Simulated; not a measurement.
A bilayer cut from bulk MoS2 (2H-MoS2 type, space group P6_3/mmc), in the bulk's stacking and in-plane cell, with 15 Å of vacuum. The upper layer (atoms 4 to 6) slides over the lower.

```yaml
crystal:
  lattice:
    - [3.14944, 0.00000, 0.00000]
    - [1.57472, 2.72750, 0.00000]
    - [0.00000, 0.00000, 24.17738]
  atoms:
    - { symbol: S, position: [0.33333, 0.33333, 0.30980] }
    - { symbol: Mo, position: [0.66667, 0.66667, 0.37467] }
    - { symbol: S, position: [0.33333, 0.33333, 0.43948] }
    - { symbol: S, position: [0.66667, 0.66667, 0.56052] }
    - { symbol: Mo, position: [0.33333, 0.33333, 0.62533] }
    - { symbol: S, position: [0.66667, 0.66667, 0.69020] }
```

In-plane vectors a = (3.149, 0.000) Å, b = (1.575, 2.727) Å, area 8.59 Å². The shift is s times the vector a + b (length 5.455 Å), so s = 1 restores the start. Atoms relax along the normal only. γ = [E(shift) − E(0)] / area.

Level of theory: PBE-D3(BJ) (plane waves to 420 eV, PAW, scalar-relativistic). k mesh 12×12×1 (Γ-centred), Fermi-Dirac smearing 0.05 eV. Energies are extrapolated to zero smearing. MoS2 is run without spin polarisation. MoS2 was relaxed with its symmetry unable to fall. The PAW data are the program's earlier set. The zero of γ is zero shift.

```json
[
 {"s": "0.000", "γ (mJ/m²)": "0"},
 {"s": "0.083", "γ (mJ/m²)": "withheld"},
 {"s": "0.167", "γ (mJ/m²)": "48"},
 {"s": "0.250", "γ (mJ/m²)": "47"},
 {"s": "0.333", "γ (mJ/m²)": "35"},
 {"s": "0.417", "γ (mJ/m²)": "61"},
 {"s": "0.500", "γ (mJ/m²)": "113"},
 {"s": "0.583", "γ (mJ/m²)": "150"},
 {"s": "0.667", "γ (mJ/m²)": "162"},
 {"s": "0.750", "γ (mJ/m²)": "149"},
 {"s": "0.833", "γ (mJ/m²)": "106"},
 {"s": "0.917", "γ (mJ/m²)": "37"}
]
```

Problem. Fit a Fourier form (three harmonics of 1 − cos and sin) to the given rows and predict γ at s = 0.083.

Solution. Least squares on the 11 given rows: γ = (44.8)·[1 − cos(2πs)] + (-52.7)·sin(2πs) + (20.8)·[1 − cos(4πs)] + (20.1)·sin(4πs) + (11.6)·[1 − cos(6πs)] + (-1.0)·sin(6πs), in mJ/m²; root-mean-square residual 0.6 mJ/m². At 0.083 the fit gives 18 mJ/m²; the calculation gives 23 mJ/m², so the interpolation is off by -5 (-21.7 %). 

(The slope of γ gives the shear force per area between the displaced halves; near zero shift its curvature is an elastic stiffness.)
